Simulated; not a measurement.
Given:

YN:
```xyz
2
Lattice="0.0000 2.4530 2.4530 2.4530 0.0000 2.4530 2.4530 2.4530 0.0000" Properties=species:S:1:pos:R:3 pbc="T T T"
Y      2.4530     2.4530     2.4530
N      0.0000     0.0000     0.0000
```

This is the PBE-relaxed structure.

Question: All from DFT-PBE with PAW potentials, unless another level is named. Predict the hole effective mass, band 2 of 3 at the edge.

Answer: 1.0 along [100], 0.39 along [110], 0.49 along [111] (mₑ).

Question: What about the band gap?

Answer: 0.21 eV (indirect).

Question: Predict the valence-band maximum.

Answer: at Γ.

Question: Predict the weight of the valence-edge state by species (Voronoi cells).

Answer: N 94 %, Y 6 %.

Question: What about the conduction-band minimum?

Answer: at X (3 equivalent valleys).

Space group Fm-3m (rock salt). The cell was relaxed with PBE under the symmetry of its start. The run is not spin-polarised. Scalar-relativistic: spin–orbit coupling is off unless named, which matters more the heavier the elements.

Potentials: the later of the program's two PAW sets.
